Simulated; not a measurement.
## CmNi, relaxed from a CuAu-type start to space group Pm-3m (read at 0.02 Å)

Computed with an electronic-structure code (plane waves, PAW, 420 eV cutoff): PBE, scalar-relativistic, collinear spin, 10×10×5 k-mesh, Gaussian smearing of 0.05 eV; PAW files: the program's generated set soft_2.

```yaml
crystal:
  lattice:
    - [3.41128, 0.00000, 0.00000]
    - [0.00000, 3.41128, 3.41641]
    - [0.00000, 0.00000, 6.83281]
  atoms:
    - { symbol: Cm, position: [0.00000, 0.00000, 0.00000] }
    - { symbol: Ni, position: [0.50000, 0.50000, 0.00000] }
    - { symbol: Cm, position: [0.00000, 0.00000, 0.50000] }
    - { symbol: Ni, position: [0.50000, 0.50000, 0.50000] }
```

The structure was built from a prototype; whether the compound forms in it isn't claimed.

Magnetic state: antiferromagnetic, site spin moments Cm 6.65, -6.65 μB.

Path: Γ–X–M–Γ–Z–R–A–Z | X–R | M–A, with Γ = (0.000, 0.000, 0.000), X = (0.000, 0.500, 0.000), M = (0.500, 0.500, 0.000), Z = (0.000, 0.500, 1.000), R = (0.000, 1.000, 1.000), A = (0.500, 1.000, 1.000) in reciprocal vectors of the calculation's cell.

The run's cell is 2 times the crystal's primitive cell, to hold the magnetic order, so the bands are folded: in its zone Γ = R, X = Z, which the primitive cell's zone keeps apart.

**Question.** Is it a metal or an insulator, and if it has a gap, where are the band edges on this path?

**Answer.** A metal: bands cross the Fermi level.

Bands as a text map, energy in eV from the Fermi level (dashes), each leg drawn with the same width, + spin up, o spin down, # both:
```
  2.86 |###### #  ####### # ##### # # ######       ##### #### ###########  
  2.57 |   # ## ##  #  ###      #### ## #    #   ##     #  ###      ##   ##
  2.29 |       #  #         #       #       #          # ## # #       #    
  2.00 |#   # #### #    ##   #   # ### #   #         #  #### #   ## ## #   
  1.71 | #   #  #    ###  ### #   #   #   #  #        ###       #  ####    
  1.43 |###################################################################
  1.14 |#############  ############################################ ## ####
  0.86 | ########### ##### ## #############   #### ##############  ####### 
  0.57 |##  ##      # #  ######  ##   ##  #### #####  # #    ## ######   ##
  0.29 |  #  ####    # ###     #  #####  #    # #    #   ####        ##    
  0.00 |-----------##---#--#------------------------#--#----#--#------#----
 -0.29 |   #  ##                #  ###  #      # # ##   ####          ##   
 -0.57 |     #######     ##       #####           #  ##########         ###
 -0.86 |#####  #  ################  #  ########### ####  ###  ############ 
 -1.14 |### ####### ##### ###### ####### ###########   #######  ###########
 -1.43 |############    ###########################################   #####
 -1.71 |  ###########  #####   ###########      ################     ######
 -2.00 |##  ####     ##########  #######  ######## ###########  ########## 
 -2.29 |   #### ##      ####    ###  ####    #### #  ####   ####     ## ###
 -2.57 |###################################################################
 -2.86 |###################################################################
 -3.14 |#############   ####################  #####################    ####
 -3.43 |   #    ####    #  #    #       #     #   #           #       #  ##
 -3.71 |  #   ##    #   #      #   ###   #   #   # #    ####   ##    #     
 -4.00 |##           ### #  ###           ###       #  #    #    ####      
 -4.29 |                                        #    ##                    
 -4.57 |     #                    #   #                                    
 -4.86 |                  #                                  #             
        Γ      X      M      Γ      Z      R      A      ZX       RM      A
```

Without a U the 5f levels of Cm lie too near the Fermi level, so their share of the states there, and what hangs on it, is overstated. Spin–orbit coupling, which matters for such heavy elements, is left out. The run wasn't fully tested for a lower electronic state. Site moments are of spin, integrated over atomic spheres.

Run time: the run behind this (4 atoms in its input, 2 SCF iterations) took 5.4 min on 2 threads (processor not recorded). The program was a development build.
